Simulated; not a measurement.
BeS (rock salt), relaxed with PBE (plane waves, PAW): a = b = c = 4.6292 Å, α = β = γ = 90.00°.

- gap (eV): 0.97
- ΔH_f (eV/atom): -0.51
- B₀ by P(V) fit (GPa): 107
- electron conductivity mass (mₑ): 0.38

Task: The same phase is relaxed and computed with PBEsol in the same code. What are the cell and these values now?

Result: a = 4.5896 Å, b = 4.5896 Å, c = 4.5896 Å, α = 90.00°, β = 90.00°, γ = 90.00°.

- gap (eV): 0.94
- ΔH_f (eV/atom): -0.61
- B₀ by P(V) fit (GPa): 114
- electron conductivity mass (mₑ): 0.38

Typed or built starts, not in the databases checked: BeS, rock salt. Unstable at this level: BeS, rock salt with PBEsol. All cells were relaxed under the symmetry of their starts (and spin orders); stability against distortions was not tested throughout.

Potentials: the earlier of the program's two PAW sets. The files were generated under PBE; for other functionals the program regenerates the frozen cores, and for LDA and PBEsol the local potential too.

The program is a plane-wave DFT code.

Formation energies count from the lowest solids of the elements computed at the same level, not from gases.
